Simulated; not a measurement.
Relaxed candidate structures of Ga2O3:

A. R-3m, hexagonal axes (No. 166), hR5; a = b = 2.985 Å, c = 21.444 Å, α = β = 90.00°, γ = 120.00°; Ga 6c (0.000, 0.000, 0.398); O 3a (0.000, 0.000, 0.000); O 6c (0.000, 0.000, 0.235)

B. Pnma (No. 62), oP20; a = 9.9475 Å, b = 2.8372 Å, c = 8.3595 Å, α = β = γ = 90.00°; Ga 4c (0.040, 0.250, 0.195); Ga 4c (0.222, 0.250, 0.914); O 4c (0.165, 0.250, 0.360); O 4c (0.080, 0.250, 0.765); O 4c (0.133, 0.750, 0.053)

C. Ia-3 (No. 206), cI80, bixbyite type; a = 9.264 Å, b = 9.264 Å, c = 9.264 Å, α = 90.00°, β = 90.00°, γ = 90.00°; Ga 8b (0.250, 0.250, 0.250); Ga 24d (0.000, 0.250, 0.464); O 48e (0.111, 0.342, 0.115)

Task: Put the candidates in order of energy per atom, lowest first, for r2SCAN (plane waves to 500 eV, PAW, scalar-relativistic).

Result: C (reference), B (+0.129 eV/atom), A (+0.151 eV/atom)

Task: Give each candidate's band gap.

Result: No candidate is metallic. A: 3.33 eV (no spin-orbit coupling); B: 3.33 eV (no spin-orbit coupling); C: 3.26 eV (no spin-orbit coupling).

The lowest structure calculated, C2/m, mS20, is not among these; it lies 0.03 eV/atom below the lowest of them. 2 runs with a doubtful electronic state, a coarser numerical grid, an end not at rest or a source that can't be used are left out. 2 other generated cells of layers, chains or molecules, poorly bound without dispersion, are left out. A is layered too (Bi2Te3 type), and no dispersion correction was added, so its layer spacing and its place close above B are less certain. Each run could gain symmetry but not lose that of its start, so entries can be saddle points. All of these are generated cells (placed on structure types, drawn at random, substituted or restacked) that were not matched to a known phase here. Static energies at zero pressure. Each cell has its own k-point mesh; energy differences are given only to the digits this allows. No spin polarisation in the result. Gaps of cells over 8 atoms come from the SCF mesh and high-symmetry points alone.
